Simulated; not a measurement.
**Calculated with an electronic-structure code: Cd₃Br, settings compared**

input.yaml:

```yaml
crystal:
  lattice:
    - [4.48623058, 0.01080444, 0.00818735]
    - [0.01080444, 4.4982391, 0.00926527]
    - [0.00818735, 0.00926527, 4.50000939]
  atoms:
    - { symbol: Cd, position: [0.989778, 0.491929, 0.499703] }
    - { symbol: Cd, position: [0.50216, 0.991314, 0.499041] }
    - { symbol: Cd, position: [0.503927, 0.500482, 0.983926] }
    - { symbol: Br, position: [0.007333, 0.001706, 0.993856] }
kpoints:
  mp_grid: { grid: [4, 4, 4], shift: [0.0, 0.5, 0.0] }
magnetization:
  spin_polarized: false
scf:
  occupations: { method: gaussian, width: 0.216 }
hamiltonian:
  pseudopotentials: { kind: paw }
  xc: r2scan
basis:
  ecutwfc: 500
output:
  forces: true
  stress: true
  eigenvalues: true
```

The command:

```bash
dft run input.yaml --threads 1 --pin off --max-ram 2560MiB --backend cpu --events-out ev --progress --plain --runs-dir out
```

Origin of the cell: a known structure type with other elements, at an estimated volume, so it need not be a known compound.

Output of this run (shortened):

```
Pseudopotentials: kind: paw
Pseudopotential: Cd, paw, valence charge 20, recommended cutoff 500 eV (meta_gga), Cd.paw
Pseudopotential: Br, paw, valence charge 7, recommended cutoff 500 eV (meta_gga), Br.paw
Functional definition: r2SCAN
  exchange = r2scan_x(k0 = k0, k1 = k1, a1 = a1)
  correlation = r2scan_c
Crystal: 4 atoms, lattice volume = 90.810 Å³
Basis set: ecut = 500 eV, 2317 PW (Γ), exchange–correlation on 144×144×144 points (64 copies of the dense FFT grid, shifted against one another)
Bands: 41, of which v1, the nominal top of the filled ones, is band 34 counted from 1 (33 counted from 0)
Symmetry: 1 space group operations
Space group: P1 (ITA 1), of the structure as read, at distance tolerance 4.5e-5 Å
[… 7 lines left out …]
Initial density: superposition of atomic densities (neutral atoms: chi_scale 0, normalization atom), corrected by the library's trained network
Functional: x = r2scan, c = r2scan; τ floored in thin density (d = 2e-4 eV/Å³)
SCF iter   1: F=—  HF=-27597.171222 eV  Δρ=5.99e-3  dr2=2.60e-2  dr2_τ=1.20e-2
SCF iter   2: F=—  HF=-27597.187585 eV  Δρ=3.72e-3  dr2=1.10e-2  dr2_τ=7.42e-4
SCF iter   3: F=—  HF=-27597.185941 eV  Δρ=6.01e-4  dr2=4.62e-4  dr2_τ=5.33e-5
SCF iter   4: F=—  HF=-27597.186158 eV  Δρ=2.80e-4  dr2=1.04e-4  dr2_τ=3.21e-6
SCF iter   5: F=—  HF=-27597.186198 eV  Δρ=7.42e-5  dr2=8.66e-6  dr2_τ=3.18e-7
SCF iter   6: F=—  HF=-27597.186221 eV  Δρ=2.87e-5  dr2=1.59e-6  dr2_τ=3.05e-8
SCF iter   7: F=—  HF=-27597.186221 eV  Δρ=1.28e-5  dr2=3.02e-7  dr2_τ=3.57e-9
SCF iter   8: F=-27597.186221 eV  HF=-27597.186221 eV  Δρ=4.01e-6  dr2=2.17e-8  dr2_τ=7.45e-10
SCF 1 converged in 8 iterations: F = -27597.186221 eV  dr2 = 2.17e-8
SCF converged after 8 iterations
Free energy (F): -27597.186221 eV
Harris-Foulkes:  -27597.186221 eV  (|F-HF|=7.13e-9)
Internal energy: -27597.151606 eV  (E = F + TS)
E sigma→0 (E₀):  -27597.168913 eV
Entropy (-TS):   -0.034615 eV (-8.654 meV/atom)
Fermi energy:    12.292843 eV
--- Per-component energies (eV) ---
  E_band       = -1351.922476
  E_kinetic    = 1655.827941
  E_local      = -10075.747132  (includes V_loc(G=0)·N_el)
  E_nonlocal   = 169.996680
  E_hartree    = 4693.303265
  E_xc         = -757.269545
  E_vxc        = -855.057553  (∫ρ·V_xc dr)
  E_paw        = -14586.450488  (= ΣΔE_a)
  E_vpaw       = -1691.808637  (= ΣTr[D̂ρ^β])
  E_aug_tail   = 0.000017  (compensation charges beyond the density's cutoff)
  E_vtau       = 58.263734  (kinetic-family band-sum trace: ∫τ·v_τ [+ j·A + Jᵃ·Aᵃ] dr)
  E_ewald      = -8694.959837
  E_core_change = -1.852506  (= ΣΔE_core)
  E_smearing   = -0.034615  (= −TS)
  Σ components = -27597.186221   (vs F -27597.186221, Δ=0.00e0)
--- Forces (eV/Å), atoms counted from 1 ---
  atom   1  Cd     0.044644     0.048520    -0.128773
  atom   2  Cd    -0.038684    -0.019060    -0.123820
  atom   3  Cd    -0.054290    -0.020841     0.117351
  atom   4  Br     0.048348    -0.008604     0.135248
  max |Σ_I F_I| component: 1.76e-5 eV/Å
--- Stress (GPa, compression-positive) ---
        6.535173      -0.016537       0.013977
       -0.016537       5.721442      -0.025230
        0.013977      -0.025230       6.501906
  P = ⅓ Tr σ = 6.2528 GPa (62.528 kbar)
```

The same input was run again with these changes:

1. `hamiltonian.dispersion` default → d4; `crystal.symmetry` default → { detect: false }
2. `hamiltonian.dispersion` default → d3bjatm; `kpoints.mp_grid.grid` [4, 4, 4] → [3, 3, 3]
3. `basis.ecutrho_ratio` default → 8; `basis.ecutwfc` 500 → "22.0 Ry"
4. `hamiltonian.xc` r2scan → pbe0

| run | end | SCF iterations | P (GPa) | max force component (eV/Å) | moment (μB) | ΔE(σ→0) (meV/atom) |
| --- | --- | --- | --- | --- | --- | --- |
| base | converged | 8 | 6.25 | 0.135 | – | 0 |
| 1 | converged | 8 | 5.37 | 0.135 | – | – |
| 2 | converged | 8 | 5.78 | 0.127 | – | – |
| 3 | converged | 8 | 6.34 | 0.136 | – | 99.25 |
| 4 | cut by time | 29 | – | – | – | – |

Energies are compared only where functional, datasets, charge and starting cell are the same.

Not properties of the system: run 2 (too coarse or loose: `kpoints.mp_grid.grid` = [3, 3, 3]), run 3 (too coarse or loose: `basis.ecutwfc` = "22.0 Ry").

Caveats of the base run: no moments, though an odd count or open d shells may carry them; the k mesh is coarse if the cell is a metal; wide smearing.

Run 3: the cutoff lies below the datasets' advice.

The base run took 31 s of wall time on 1 CPU thread(s) of a shared host, from the program's own first density.
